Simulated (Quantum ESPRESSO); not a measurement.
# Si4Ge2AlN: a curve over strain

Simulated, not a measurement. The program is pw.x of Quantum ESPRESSO 7.5 (plane-wave density functional theory). The cell is made up: 8 atoms on a zincblende/diamond lattice, with randomly drawn elements, strain and displacements, not relaxed. PseudoDojo standard norm-conserving files (v0.5 for PBE, v0.4.1 for LDA and PBEsol) set the functional; there is no spin polarisation, spin-orbit coupling or dispersion term, and the masses in the input are unused placeholders.

Seven runs add a strain to one cell (shear xy, as the tensor component); the atoms follow the cell and are not relaxed. Stress in the table is positive in tension.

Input of the run at +0.0002:

```
&control calculation='scf', pseudo_dir='./dojo.nc.sr.pbe.v0_5.standard.upf', outdir='./o', disk_io='medium', tprnfor=.true., tstress=.true. /
&system ibrav=0, nat=8, ntyp=4, nbnd=36, ecutwfc=84.00895049, nosym=.true., tot_charge=0,
 occupations='smearing', smearing='fd', degauss=0.0073498644
/
&electrons conv_thr=7.350e-09, electron_maxstep=60, /
ATOMIC_SPECIES
Al 1.0 Al.upf
Ge 1.0 Ge.upf
N 1.0 N.upf
Si 1.0 Si.upf
CELL_PARAMETERS angstrom
5.4012 -0.022 0.0028
-0.022 5.3999 -0.0056
0.0028 -0.0056 5.548
ATOMIC_POSITIONS angstrom
Si 0.0043 0.0116 0.0276
Ge 0.0269 2.71 2.8439
Si 2.8204 0.0301 2.7554
Si 2.6033 2.5514 0.0326
Al 1.3854 1.3247 1.3777
Ge 1.3 4.0457 4.1099
Si 4.1343 1.3042 4.1557
N 4.0861 4.0487 1.3979
K_POINTS automatic
6 6 6 1 1 1
```

| added strain | free energy less that of the input shown (eV) | stress xx (GPa) | stress yy (GPa) | stress zz (GPa) | stress xy (GPa) | pressure (GPa) | iterations |
| --- | --- | --- | --- | --- | --- | --- | --- |
| -0.0182 | 0.2167 | -1.66 | -1.44 | -0.82 | -7.33 | 1.31 | 11 |
| -0.0118 | 0.1284 | -1.46 | -1.22 | -0.62 | -6.28 | 1.10 | 11 |
| +0.0002 | 0.0000 | -1.18 | -0.91 | -0.33 | -4.33 | 0.81 | 11 |
| +0.0087 | -0.0627 | -1.06 | -0.76 | -0.19 | -2.96 | 0.67 | 11 |
| +0.0126 | -0.0835 | -1.02 | -0.71 | -0.14 | -2.33 | 0.62 | 11 |
| +0.0189 | -0.1066 | -0.98 | -0.65 | -0.10 | -1.32 | 0.58 | 11 |
| +0.0227 | -0.1141 | -0.98 | -0.64 | -0.08 | -0.72 | 0.57 | 11 |

A cubic fit gives a slope of stress xy against the added strain of 162 GPa at zero added strain, with the atoms clamped. Across the table the free energy follows the integral of the stress to within 0.3 meV. A rerun of one of the cells at 1437 eV and a 8 x 8 x 8 mesh moved values by no more than 0.004 eV in energy, 0.02 GPa in stress and 0.015 eV/Å in force.